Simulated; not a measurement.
## RbTe₄ and its competing phases

The calculation used an electronic-structure code, DFT PBE, scalar-relativistic, plane waves, PAW. Settings: cutoff 420 eV, Γ-centred meshes spaced at most about 0.3 Å⁻¹, and about 0.25 Å⁻¹ or finer for metals (2π included), Gaussian smearing. No spin polarisation.

Formation energies are uncorrected and refer to the elements' standard structures at the same level.

All energies are static (0 K, no zero-point motion). These runs have no spin–orbit coupling, which can matter for Te. The reference form of Te is held partly by dispersion forces, which this level lacks.

The competitors are the elements and 5 reference phases of this chemical system (from databases or known types: Rb2Te, Rb2Te3, Rb2Te5, RbTe, RbTe6), relaxed at the same level; other known phases may be missing.

The candidate was reached from: 4-, 6-connected net of one element, guests in its cages.

```cif
data_structure
_symmetry_space_group_name_H-M 'P-6c2'
_symmetry_Int_Tables_number 188
_cell_length_a 7.2389
_cell_length_b 7.2389
_cell_length_c 8.3438
_cell_angle_alpha 90.000
_cell_angle_beta 90.000
_cell_angle_gamma 120.000
_cell_volume 378.65
loop_
_atom_site_label
_atom_site_type_symbol
_atom_site_symmetry_multiplicity
_atom_site_Wyckoff_symbol
_atom_site_fract_x
_atom_site_fract_y
_atom_site_fract_z
_atom_site_occupancy
Rb1 Rb 2 e 0.66667 0.33333 0.00000 1
Te1 Te 6 k 0.08045 0.78266 0.75000 1
Te2 Te 2 c 0.33333 0.66667 0.50000 1
```

The lowest competing mixture at this composition:

```json
{"phase": "Te", "space group": "-", "source": "element", "share of atoms": "0.3000", "ΔE_f (eV/atom)": "0.000"}
{"phase": "Rb2Te5", "space group": "C2/m (No. 12)", "source": "Materials Project", "share of atoms": "0.7000", "ΔE_f (eV/atom)": "-0.544"}
```

**Question.** What are the hull's energy here, the candidate's formation energy and its margin?

**Answer.** The hull lies at -0.381 eV/atom, the weighted sum of the last column. The candidate has -0.141 eV/atom, which is 0.24 eV/atom above it. The candidate matches no cell in the subsets of the Crystallography Open Database and the Materials Project at hand. The margin is far too high for a likely synthesis.
